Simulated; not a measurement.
# Structure relaxation, WC

The start is a generated cell, WC built in the rocksalt structure type. Cell shape, volume and atoms are optimised at zero target pressure with PBE (plane waves to 420 eV, PAW, scalar-relativistic). The first steps use a coarse 9×9×9 k-mesh.

Starting cell:
```yaml
crystal:
  lattice:
    - [0.00000, 2.29200, 2.29200]
    - [2.29200, 0.00000, 2.29200]
    - [2.29200, 2.29200, 0.00000]
  atoms:
    - { symbol: C, position: [0.00000, 0.00000, 0.00000] }
    - { symbol: W, position: [0.50000, 0.50000, 0.50000] }
```

Task: By how much does the energy per atom fall from start to end?

Result: 0.20 to 0.21 eV/atom (the two k-meshes of the run give this range).

Task: How does the volume change?

Result: -12.8 %, from 12.04 to 10.50 Å³/atom.

Task: How do the shortest distances between atoms change?

Result: The closest pairs of elements (up to four, under 3.6 Å), start → end: C–W 2.29 → 2.19 Å; W–W 3.24 → 3.10 Å; C–C 3.24 → 3.10 Å.

Task: What band gap does the relaxed structure have at this level?

Result: No gap (metallic).

Task: Write out the relaxed structure.

Result: 
```cif
data_C4W4
_chemical_formula_sum 'C4 W4'
_space_group_name_H-M_alt 'Fm-3m'
_space_group_IT_number 225
_space_group_name_Hall '-F 4 2 3'
_cell_length_a 4.38004
_cell_length_b 4.38004
_cell_length_c 4.38004
_cell_angle_alpha 90.000
_cell_angle_beta 90.000
_cell_angle_gamma 90.000
loop_
_atom_site_label
_atom_site_type_symbol
_atom_site_symmetry_multiplicity
_atom_site_Wyckoff_symbol
_atom_site_fract_x
_atom_site_fract_y
_atom_site_fract_z
_atom_site_occupancy
C1 C 4 a 0.00000 0.00000 0.00000 1
W1 W 4 b 0.50000 0.50000 0.50000 1
```
(The calculation used a cell of 2 atoms; values per cell refer to that cell.)

The space group stays Fm-3m (No. 225) (the run could not lower it); the end is rock salt type, with 2 atoms in the primitive cell. Final values are on a 18×18×18 k-mesh of the relaxed cell. No spin polarisation in the result.

The run could not lose the symmetry of its start.

All atoms sit on sites fixed by symmetry, so only the cell could relax.

The first start was generated by placing the elements on the sites of a structure type. Materials Project lists a structure of WC in the same space group, Fm-3m (No. 225); the sites were not compared with it, nor with measured phases. Known forms of WC include space group No. 187.
